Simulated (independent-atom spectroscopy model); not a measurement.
# Neutron scattering length density of SrAl₂H₂

Material: SrAl₂H₂, density 2.847 g/cm³ (from a cell in the Crystallography Open Database). Calculated from tabulated bound coherent scattering lengths (real part) and cross sections, with absorption scaled as 1/v; nuclear scattering only.

Wavelength 1.798 Å, hydrogen as the natural mixture.

```
Scattering length density                                : 0.769 × 10⁻⁶ Å⁻²
Critical q                                               : 0.00622 Å⁻¹
Absorption coefficient                                   : 0.0287 cm⁻¹
Incoherent coefficient                                   : 1.92 cm⁻¹
N × coherent cross section (no crystal structure)        : 0.152 cm⁻¹
1/e length, absorption and incoherent                    : 5.14 mm
X-ray scattering length density at Cu Kα (rₑNΣf₁, Henke) : 22.2 × 10⁻⁶ Å⁻²
```
